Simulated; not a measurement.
## What settings do to one calculation: S started on an In site in spinel CdIn2S4, 14 atoms, charge +1

unnamed code (PAW, plane waves), atoms fixed. The base input:

```yaml
crystal:
  lattice:
    - [0.000000, 5.424743, 5.424743]
    - [5.424743, 0.000000, 5.424743]
    - [5.424743, 5.424743, 0.000000]
  atoms:
    - { symbol: Cd, position: [0.139862, 0.118703, 0.115789] }
    - { symbol: Cd, position: [0.883051, 0.859151, 0.887733] }
    - { symbol: S, position: [0.491479, 0.499776, 0.491150] }
    - { symbol: S, position: [0.260731, 0.255317, 0.265896] }
    - { symbol: S, position: [0.258491, 0.247279, 0.733138] }
    - { symbol: S, position: [0.254733, 0.739288, 0.257056] }
    - { symbol: S, position: [0.717047, 0.242780, 0.268478] }
    - { symbol: S, position: [0.750561, 0.741464, 0.267975] }
    - { symbol: S, position: [0.767371, 0.746693, 0.723552] }
    - { symbol: S, position: [0.741116, 0.275973, 0.742462] }
    - { symbol: S, position: [0.274177, 0.744516, 0.720007] }
    - { symbol: In, position: [0.503876, 0.496067, 0.997512] }
    - { symbol: In, position: [0.484577, 0.989598, 0.512736] }
    - { symbol: In, position: [0.010540, 0.501649, 0.492982] }
kpoints:
  mp_grid: { grid: [2, 2, 2], shift: [0.5, 0.5, 0.5] }
hamiltonian:
  xc: pbesol
total_charge: 1
scf:
  occupations: { method: fermi_dirac, width: 0.01 }
output:
  forces: true
  eigenvalues: true
  populations: true
  charged_corrections: { epsilon: 17 }
```

Command:

```sh
dft run in.yaml --threads 8 --pin off --max-ram 13300MiB --runs-dir r --events-out ev --progress --plain
```

It converged in 11 iterations and 3.5 s of wall time on 8 threads of an EPYC 7R43 processor, on a host shared with other runs; peak host memory 0.89 GiB; largest force component 1.41 eV/Å. The cutoff was the default, 420 eV. The base isn't a converged reference: it has few k points, and its atoms are unrelaxed. Each run below changes the keys shown and caps the iterations.

| run | changed | ending | iterations | free energy less the base (meV per atom) | rms change of forces (eV/Å) | change of pressure (GPa) | wall time (s, shared host) |
| --- | --- | --- | --- | --- | --- | --- | --- |
| 1 | accuracy high, xc pbe, max_iter 80 | converged | 14 | other zero | 0.045 | – | 3.4 CPU |
| 2 | width 0.2 eV, max_iter 80, k points a 2×2×1 mesh centred on Γ | converged | 9 | 130.4 | 0.216 | – | 1.8 CPU |
| 3 | ecutwfc 650 eV, width 0.1 eV, max_iter 60 | converged | 10 | -1.3 | 0.012 | – | 4.2 CPU |
| 4 | occupations fixed, mixing beta 0.6, max_iter 100 | converged | 10 | 0.0 | 0.000 | – | 3.5 CPU |
| 5 | xc lda, initial_magnetization 8, dr2_threshold 0.01, max_iter 60 | converged | 16 | other zero | 0.053 | – | 14 CPU |
| 6 | n_extra_bands 60, dr2_threshold 0.0001, max_iter 70 | converged | 7 | 0.0 | 0.000 | – | 3.8 CPU |
| 7 | accuracy high, max_iter 90 | converged | 14 | 0.0 | 0.000 | – | 4.5 CPU |
| 8 | dispersion rvv10, width 0.1 eV, max_iter 100 | refused | – | – | – | – | – |

«Other zero»: another functional, charge or dispersion term moves the zero of energy, so the difference says nothing of accuracy.

Question: Which changes leave the result alone, and which of the same physical model moves the forces most?

Answer: The forces move by under 0.002 eV/Å in runs 4, 6, 7. Run 2 (width 0.2 eV, max_iter 80, k points a 2×2×1 mesh centred on Γ) moves them most among the runs with the same functional, charge and dispersion term, by 0.216 eV/Å.

Question: Why did some runs give no result?

Answer: - run 8: inconsistent input (hamiltonian.dispersion, hamiltonian.xc): `dispersion: rvv10` has no transferable b for PBE exchange — Sabatini et al. (2013) fitted b=6.3 to rPW86, and the PBE refits of Peng & Perdew (2017) are task-dependent (b=6.6 S22 / b=10.0 layered). …
